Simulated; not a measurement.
Values for one crystal, relaxed and computed with PBEsol in a plane-wave PAW code; other levels are named.

```yaml
volume_per_atom: 15.80 Å³
band_gap: 5.43 eV (direct)
Elastic constants (relaxed ions, GPa): C11 = 85.3, C12 = 18.9, C44 = 16.8
valence_band_maximum: at Γ
Hole effective mass, band 3 of 3 at the edge: 2.3 along [100], 2.3 along [110], 2.8 along [111] (mₑ)
Hole effective mass, band 1 of 3 at the edge: 7.2 along [110], 5.5 along [111] (mₑ)
debye_temperature_from_the_elastic_constants: 334 K
```

### Question
Pick the material that matches.
A) KI, rock salt
B) KMgH3, cubic perovskite
C) K2NaInF6, Fm-3m (K on 8c, Na on 4b, In on 4a, F on 24e)
D) SrMgF4, Cmc2_1 (Pearson symbol oS24)

### Answer
C, K2NaInF6, Fm-3m (K on 8c, Na on 4b, In on 4a, F on 24e)

The workflow started from a Materials Project entry (that database holds measured and hypothetical structures alike); the Crystallography Open Database copy checked does not list it. Its standing as an ambient phase is unchecked. Symmetry was held in the PBEsol relaxation; whether a distortion lowers the energy is not shown. Scalar-relativistic: spin–orbit coupling is off unless named, which matters more the heavier the elements.

Potentials: the later of the program's two PAW sets.
